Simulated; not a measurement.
LaOF:
```xyz
6
Lattice="2.0243 1.1687 6.7409 -2.0243 1.1687 6.7409 0.0000 -2.3375 6.7409" Properties=species:S:1:pos:R:3 pbc="T T T"
La     0.0000     0.0000    15.0022
La     0.0000     0.0000     5.2205
O      0.0000     0.0000    12.5942
O      0.0000     0.0000     7.6285
F      0.0000     0.0000    17.6066
F      0.0000     0.0000     2.6161
```

Relaxed with r²SCAN. Special points in fractions of this cell's reciprocal vectors: Γ (0.000, 0.000, 0.000); T (0.500, 0.500, 0.500); H2 (0.813, 0.187, 0.500); H0 (0.500, -0.187, 0.187); L (0.500, 0.000, 0.000); S0 (0.343, -0.343, 0.000); S2 (0.657, 0.000, 0.343); F (0.500, 0.000, 0.500).

Question: List the band energies nearest the valence-band maximum at these points for r²SCAN (plane waves, PAW).

Answer: In eV from the valence-band maximum; about four levels below and three above (degenerate sets whole), none deeper than 8.9 eV; points with the same levels are listed once.

```json
[
 {"k": "Γ", "below": "-1.39 -1.39 -1.22 -1.22 -0.45", "above": "5.10 5.80 5.86 5.86"},
 {"k": "T", "below": "-1.42 -1.42 -1.26 -1.26 -0.65", "above": "5.32 5.87 5.87"},
 {"k": "H2", "below": "-1.09 -1.02 -0.92 -0.01", "above": "4.68 5.44 5.73"},
 {"k": "L", "below": "-1.23 -0.62 -0.50 -0.42", "above": "4.98 5.46 5.70"},
 {"k": "S0", "below": "-1.11 -0.98 -0.97 0.00", "above": "4.67 5.44 5.73"},
 {"k": "F", "below": "-1.18 -1.17 -0.71 -0.57 -0.43", "above": "5.01 5.55 5.64"}
]
```

Space group R-3m. The workflow started from a Materials Project entry (that database holds measured and hypothetical structures alike); the Crystallography Open Database files this formula in space group No. 166, but the cells were not matched. Whether it is the stable phase at ambient conditions was not checked. Symmetry was held in the r²SCAN relaxation; its stability against distortions is not shown here. Scalar-relativistic: spin–orbit coupling is off unless named, which matters more the heavier the elements.

Potentials: the earlier of the program's two PAW sets. The files were generated under PBE; for other functionals the program regenerates the frozen cores, and for LDA and PBEsol the local potential too.
